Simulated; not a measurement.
Question: GaN (rock salt, space group No. 225) is relaxed with the unnamed program at the PBEsol level (PAW). What lattice parameters of the conventional cell result?

Answer: a = 4.220 Å.

Question: Is it a metal or does it have a gap at this level?

Answer: A gap of 0.54 eV, indirect.

Space group Fm-3m (rock salt). This is a known high-pressure phase of the composition, computed here at zero pressure and temperature. The PBEsol relaxation kept the symmetry of its start; its stability against distortions is not shown here. Spin–orbit coupling is left out wherever it is not named.

Potentials: the earlier of the program's two PAW sets. The files were generated under PBE; for other functionals the program regenerates the frozen cores, and for LDA and PBEsol the local potential too.
